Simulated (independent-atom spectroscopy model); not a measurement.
Angle-resolved photoemission from 4 nm NiO on SrTiO₃

Simulated: angle-resolved photoelectron peak ratio of a uniform film on a substrate, with effective attenuation lengths from TPP-2M inelastic mean free paths (nominal band gaps) corrected for elastic scattering by the single-scattering albedo, Dirac-Hartree-Slater cross sections, magic-angle geometry in the dipole approximation. Angles are from the surface normal. Film NiO (6.66 g/cm³) on SrTiO₃ (5.12 g/cm³), photon energy 1486.7 eV, peaks Ni 2p3/2 (film) and Ti 2p3/2 (substrate).

Attenuation lengths: 1.01 nm for the film peak in the film, 1.53 nm for the substrate peak in the film and 1.69 nm in the substrate.

The ratio is R = R∞·[1 − exp(−d/(L_f cos θ))]/exp(−d/(L_s cos θ)), with L_f and L_s the first two lengths and R∞ = 5.315 the ratio of the bulk signals, which holds the third.

```
emission angle (°)  film/substrate ratio
                 0                  71.1
                10                  74.1
                20                  84.5
                30                   107
                40                   160
                45                   213
```
